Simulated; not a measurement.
A run. Input:

Input:
```yaml
crystal:
  lattice:
    - [4.2502802223, 0.0, 0.0]
    - [0.0, 4.2502802223, 0.0]
    - [0.0, 0.0, 4.2502802223]
  atoms:
    - { symbol: In, position: [0.0, 0.0, 0.0] }
    - { symbol: Pt, position: [0.0, 0.5, 0.5] }
    - { symbol: Pt, position: [0.5, 0.0, 0.5] }
    - { symbol: Pt, position: [0.5, 0.5, 0.0] }
    - { symbol: C, position: [0.5, 0.5, 0.5] }
kpoints:
  mp_grid: { grid: [7, 7, 7] }
  band_path:
    path:
      - [[0.0, 0.0, 0.0], [0.0, 0.5, 0.0], [0.5, 0.5, 0.0], [0.0, 0.0, 0.0], [0.5, 0.5, 0.5], [0.0, 0.5, 0.0]]  # Γ-X-M-Γ-R-X
      - [[0.5, 0.5, 0.5], [0.5, 0.5, 0.0]]  # R-M
    npoints: 12
basis: { ecutwfc: 600, xc_grid: 2 }
hamiltonian:
  xc: pbe
  pseudopotentials: { paw: { folder: ./paw }, kind: paw_fr }
magnetization: { noncollinear: true, spin_orbit: true }
scf:
  n_extra_bands: 13
  convergence: { dr2_threshold: 0.0000000001 }
  occupations: { method: gaussian, width: 0.05 }
output: { eigenvalues: true }
```

Output (shortened):

```
Pseudopotential: In, paw, valence charge 13
Pseudopotential: Pt, paw, valence charge 18
Pseudopotential: C, paw, valence charge 4
Functional definition: PBE
non-collinear run that drives no moment, with spin-orbit …
Crystal: 5 atoms, lattice volume = 76.781 Å³
Basis set: ecut = 600 eV, 2553 PW (Γ), exchange–correlation on 72×72×72 points (8 copies of the dense FFT grid, shifted against one another)
Bands: 84, of which v1, the nominal top of the filled ones, is band 71 counted from 1 (70 counted from 0)
Symmetry: 48 space group operations + 48 with time reversal
k-points: 20 of 343
Projection manifold: j_resolved (fully-relativistic pseudo-atomic orbitals)
SCF iter   1: F=—  HF=-43530.457741 eV  |F-HF|=—  |Δ(HF+E_count)|=         —  Δρ=1.11e-1  dr2=1.24e1  dr2_m=0.00e0 (ungated)  ethr=3.10e-3  |M|=0.00e0 ∫|m|=0.00e0 μB  |m|>n=0.0e0 m-floor=0.0e0 τ_xc=0.0e0  β_m=0.30  ⟨swp⟩=5.8  Hψ=3630  notcnv=0  defer=12
preconditioner: auto → Kerker (q_TF=auto, 2.693 Å⁻¹)
spin=Noncollinear: Kerker preconditioning applied to the charge; magnetization (m_x, m_y, m_z) channels mix plain (no charge-response kernel on spin).
SCF iter   2: F=—  HF=-43528.362452 eV  |F-HF|=—  |Δ(HF+E_count)|=    2.10e0  Δρ=5.75e-2  dr2=3.18e0  dr2_m=0.00e0 (ungated)  ethr=3.10e-3  |M|=0.00e0 ∫|m|=0.00e0 μB  |m|>n=0.0e0 m-floor=0.0e0 τ_xc=0.0e0  β_m=0.44  ⟨swp⟩=2.0  Hψ=1332  notcnv=0  defer=118
SCF iter   3: F=—  HF=-43527.619460 eV  |F-HF|=—  |Δ(HF+E_count)|=   7.43e-1  Δρ=1.46e-2  dr2=1.31e-1  dr2_m=0.00e0 (ungated)  ethr=3.10e-3  |M|=0.00e0 ∫|m|=0.00e0 μB  |m|>n=0.0e0 m-floor=0.0e0 τ_xc=0.0e0  β_m=0.68  ⟨swp⟩=2.1  Hψ=1230  notcnv=0  defer=118
SCF iter   4: F=—  HF=-43527.602554 eV  |F-HF|=—  |Δ(HF+E_count)|=   1.69e-2  Δρ=3.18e-3  dr2=8.37e-3  dr2_m=0.00e0 (ungated)  ethr=1.85e-4  |M|=0.00e0 ∫|m|=0.00e0 μB  |m|>n=0.0e0 m-floor=0.0e0 τ_xc=0.0e0  β_m=0.74  ⟨swp⟩=3.1  Hψ=1405  notcnv=0  defer=114
SCF iter   5: F=—  HF=-43527.601444 eV  |F-HF|=—  |Δ(HF+E_count)|=   1.11e-3  Δρ=6.74e-4  dr2=3.99e-4  dr2_m=0.00e0 (ungated)  ethr=1.18e-5  |M|=0.00e0 ∫|m|=0.00e0 μB  |m|>n=0.0e0 m-floor=0.0e0 τ_xc=0.0e0  β_m=0.87  ⟨swp⟩=2.0  Hψ=1151  notcnv=0  defer=114
SCF iter   6: F=—  HF=-43527.601510 eV  |F-HF|=—  |Δ(HF+E_count)|=   6.61e-5  Δρ=2.28e-4  dr2=5.93e-5  dr2_m=0.00e0 (ungated)  ethr=5.62e-7  |M|=0.00e0 ∫|m|=0.00e0 μB  |m|>n=0.0e0 m-floor=0.0e0 τ_xc=0.0e0  β_m=0.93  ⟨swp⟩=2.2  Hψ=1253  notcnv=0  defer=114
SCF iter   7: F=—  HF=-43527.601511 eV  |F-HF|=—  |Δ(HF+E_count)|=   2.84e-7  Δρ=5.50e-5  dr2=1.92e-6  dr2_m=0.00e0 (ungated)  ethr=8.35e-8  |M|=0.00e0 ∫|m|=0.00e0 μB  |m|>n=0.0e0 m-floor=0.0e0 τ_xc=0.0e0  β_m=0.97  ⟨swp⟩=2.0  Hψ=1125  notcnv=0  defer=114
SCF iter   8: F=—  HF=-43527.601588 eV  |F-HF|=—  |Δ(HF+E_count)|=   7.75e-5  Δρ=1.62e-5  dr2=1.93e-7  dr2_m=0.00e0 (ungated)  ethr=2.71e-9  |M|=0.00e0 ∫|m|=0.00e0 μB  |m|>n=0.0e0 m-floor=0.0e0 τ_xc=0.0e0  β_m=0.96  ⟨swp⟩=2.6  Hψ=1205  notcnv=0  defer=114
SCF iter  11: F=-43527.601588 eV  HF=-43527.601588 eV  |F-HF|=1.46e-11  |Δ(HF+E_count)|=  5.09e-11  Δρ=1.08e-7  dr2=4.29e-12  dr2_m=0.00e0 (ungated)  ethr=1.00e-12  |M|=0.00e0 ∫|m|=0.00e0 μB  |m|>n=0.0e0 m-floor=0.0e0 τ_xc=0.0e0  ⟨swp⟩=8.0  Hψ=2459  notcnv=0
SCF 1 converged in 11 iterations: F = -43527.601588 eV  dr2 = 4.29e-12
NSCF: frozen V_eff on 74 k-points
SCF converged after 11 iterations
Magnetization: |M| = 0.0000 μB,  M = (+0.0000, +0.0000, +0.0000) μB
Absolute magnetization: 0.0000 μB (∫|m|)
  site 0: m = (+0.0000, +0.0000, +0.0000) μB, |m| = 0.0000 μB  (R = 1.24 Å)
  site 1: m = (+0.0000, +0.0000, +0.0000) μB, |m| = 0.0000 μB  (R = 0.88 Å)
  site 2: m = (+0.0000, +0.0000, +0.0000) μB, |m| = 0.0000 μB  (R = 0.88 Å)
  site 3: m = (+0.0000, +0.0000, +0.0000) μB, |m| = 0.0000 μB  (R = 0.88 Å)
  site 4: m = (+0.0000, +0.0000, +0.0000) μB, |m| = 0.0000 μB  (R = 0.88 Å)
Free energy (F): -43527.601588 eV
Harris-Foulkes:  -43527.601588 eV  (|F-HF|=1.46e-11)
Internal energy: -43527.598849 eV  (E = F + TS)
E sigma→0 (E₀):  -43527.600219 eV
Entropy (-TS):   -0.002739 eV (-0.548 meV/atom)
Fermi energy:    18.760821 eV
--- Per-component energies (eV) ---
  E_band       = -553.612806
  E_kinetic    = 2053.604976
  E_local      = -6117.907805  (includes V_loc(G=0)·N_el)
  E_nonlocal   = 989.384721
  E_hartree    = 2355.355173
  E_xc         = -869.543758
  E_vxc        = -939.794423  (∫ρ·V_xc dr)
  E_paw        = -32862.436340  (= ΣΔE_a)
  E_vpaw       = -1249.610900  (= ΣTr[D̂ρ^β])
  E_aug_tail   = 0.000277  (compensation charges beyond the density's cutoff)
  E_ewald      = -9076.056093
  E_smearing   = -0.002739  (= −TS)
  E_closure    = 0.000000  (closes the sum)
  Σ components = -43527.601588   (vs F -43527.601588, Δ=0.00e0)
  [band-id]    e_kinetic+e_local+e_nonlocal+2·e_hartree+e_vxc+e_vpaw+e_augmentation_tail = -553.612808   (vs E_band -553.612806, Δ=-2.03e-6)
--- Band table (eV; the first three rows and the last of 20) ---
  k-point 0: bands = ["-79.8874", "-79.8874", "-79.8770", "-79.8770", "-79.8770", "-79.8770", "-45.1961", "-45.1961", "-45.1961", "-45.1961", "-45.1550", "-45.1550", "-30.4878", "-30.4878", "-30.3636", "-30.3636", "-30.3636", "-30.3636", "-30.0910", …
  k-point 1: bands = ["-79.8870", "-79.8870", "-79.8775", "-79.8775", "-79.8770", "-79.8770", "-45.1961", "-45.1961", "-45.1943", "-45.1943", "-45.1568", "-45.1568", "-30.4820", "-30.4820", "-30.3679", "-30.3679", "-30.3621", "-30.3621", "-30.0931", …
  k-point 2: bands = ["-79.8857", "-79.8857", "-79.8787", "-79.8787", "-79.8770", "-79.8770", "-45.1962", "-45.1962", "-45.1894", "-45.1894", "-45.1617", "-45.1617", "-30.4666", "-30.4666", "-30.3798", "-30.3798", "-30.3586", "-30.3586", "-30.0979", …
  k-point 19: bands = ["-79.8808", "-79.8808", "-79.8803", "-79.8803", "-79.8803", "-79.8803", "-45.1860", "-45.1860", "-45.1816", "-45.1816", "-45.1801", "-45.1801", "-30.4822", "-30.4822", "-30.3606", "-30.3606", "-30.3567", "-30.3567", "-30.1703", …
```

Cost: around 2.9 core-minutes (rough) on shared cores.

Space group Pm-3m (anti-perovskite). The start of the workflow was typed in or built on a structure type; neither database checked (COD, Materials Project) lists it. Whether it is the stable phase at ambient conditions was not checked. The cell was relaxed with PBE under the symmetry of its start; whether a distortion lowers the energy is not shown. No spin polarisation was allowed. Its formation energy is positive at this level, so the cell may be metastable or incomplete.

Potentials: the earlier of the program's two PAW sets.

The program is a plane-wave DFT code.
